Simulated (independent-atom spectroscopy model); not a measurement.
**Simulated characterisation of Ba₃CeRu₂O₉**

Density 6.528 g/cm³ (from a DFT-relaxed cell); formula mass 898 g/mol; mass fractions Ba 45.9 %, Ce 15.6 %, Ru 22.5 %, O 16.0 %.

**Electron-excited X-ray lines.** Line intensities are computed for a thin foil, without absorption or detector efficiency. Only a fixed set of main lines is modelled (Kα, Kβ; from Sc Lℓ, Lη, Lα, Lβ1-4,6,15, Lγ1-3; from Gd Mα and Mβ, which are rough), and Siegbahn partners within 80 eV are merged at their weighted mean. Lines under 0.5 % are left out.

Conditions: 100 keV beam, spectrum up to 20 keV.

```
energy (keV)  assignment  relative intensity
       0.525     O Kα1,2               100.0
       2.253       Ru Lℓ                 1.7
       2.558    Ru Lα1,2                44.0
       2.683      Ru Lβ1                15.9
       2.755    Ru Lβ3,4                 3.6
       2.836   Ru Lβ2,15                 2.4
       2.965      Ru Lγ1                0.89
       3.181    Ru Lγ2,3                0.61
       3.954       Ba Lℓ                 2.1
       4.289       Ce Lℓ                0.71
       4.331       Ba Lη                0.66
       4.465    Ba Lα1,2                54.1
       4.827      Ba Lβ1                23.9
       4.838    Ce Lα1,2                18.3
       4.897    Ba Lβ3,4                 9.4
       5.157   Ba Lβ2,15                 8.5
       5.263      Ce Lβ1                 8.0
       5.276      Ce Lβ4                 1.2
       5.363      Ce Lβ3                 1.8
       5.531      Ba Lγ1                 3.9
       5.613   Ce Lβ2,15                 3.0
       5.804    Ba Lγ2,3                 2.2
       6.054      Ce Lγ1                 1.3
       6.335    Ce Lγ2,3                0.72
      19.150      Ru Kα2                 4.5
      19.279      Ru Kα1                 8.6
```

**Photon attenuation.** Computed as the mass-weighted sum of elemental attenuation coefficients from the Elam tables.

| hν (keV) | μ/ρ (cm²/g) | half-value layer (mm) | photo (%) | coherent (%) | incoherent (%) |
| --- | --- | --- | --- | --- | --- |
| 17.48 | 31.75 | 0.0334 | 95.6 | 4.1 | 0.3 |
| 20 | 22.15 | 0.0479 | 94.6 | 5.0 | 0.4 |
| 80 | 3.031 | 0.350 | 91.7 | 4.4 | 3.9 |
| 140.5 | 0.7240 | 1.47 | 78.0 | 6.9 | 15.1 |
| 150 | 0.6209 | 1.71 | 75.5 | 7.1 | 17.4 |
| 165 | 0.5002 | 2.12 | 71.4 | 7.5 | 21.1 |
| 338 | 0.1436 | 7.39 | 33.5 | 6.8 | 59.7 |
| 356 | 0.1349 | 7.87 | 31.1 | 6.5 | 62.4 |
| 511 | 0.09424 | 11.3 | 17.5 | 4.7 | 77.9 |
| 516 | 0.09348 | 11.4 | 17.2 | 4.6 | 78.2 |

**X-ray fluorescence.** Simulated primary fluorescence of a thick homogeneous sample (Sherman equation, xraylib cascade cross sections); no secondary enhancement or detector response. Only a fixed set of main lines is modelled (Kα, Kβ; from Sc Lℓ, Lη, Lα, Lβ1-4,6,15, Lγ1-3; from Gd Mα and Mβ, which are rough), and Siegbahn partners within 80 eV are merged at their weighted mean. Lines under 1 keV or 0.3 % are left out.

Conditions: 17.479 keV photons, incidence 30°, take-off 60° from the surface.

| energy (keV) | assignment | relative intensity | depth (μm) |
| --- | --- | --- | --- |
| 2.558 | Ru Lα1,2 | 6.5 | 1.3 |
| 2.683 | Ru Lβ1 | 2.5 | 1.4 |
| 2.755 | Ru Lβ3,4 | 1.5 | 1.5 |
| 2.836 | Ru Lβ2,15 | 0.45 | 1.6 |
| 3.954 | Ba Lℓ | 2.9 | 2.2 |
| 4.289 | Ce Lℓ | 1.6 | 2.7 |
| 4.331 | Ba Lη | 1.5 | 2.7 |
| 4.465 | Ba Lα1,2 | 100.0 | 2.9 |
| 4.730 | Ce Lη | 0.81 | 3.3 |
| 4.827 | Ba Lβ1 | 69.8 | 3.5 |
| 4.838 | Ce Lα1,2 | 52.9 | 3.5 |
| 4.897 | Ba Lβ3,4 | 42.1 | 3.6 |
| 4.994 | Ba Lβ6 | 1.1 | 3.7 |
| 5.157 | Ba Lβ2,15 | 21.7 | 4.0 |
| 5.263 | Ce Lβ1 | 23.8 | 2.7 |
| 5.276 | Ce Lβ4 | 5.1 | 2.7 |
| 5.363 | Ce Lβ3 | 8.0 | 2.8 |
| 5.434 | Ce Lβ6 | 0.39 | 2.9 |
| 5.531 | Ba Lγ1 | 9.7 | 3.0 |
| 5.613 | Ce Lβ2,15 | 7.5 | 3.1 |
| 5.804 | Ba Lγ2,3 | 6.7 | 2.5 |
| 6.054 | Ce Lγ1 | 3.7 | 2.5 |
| 6.335 | Ce Lγ2,3 | 3.0 | 2.7 |

The depth is the 1/e sampling depth of each line in this geometry.
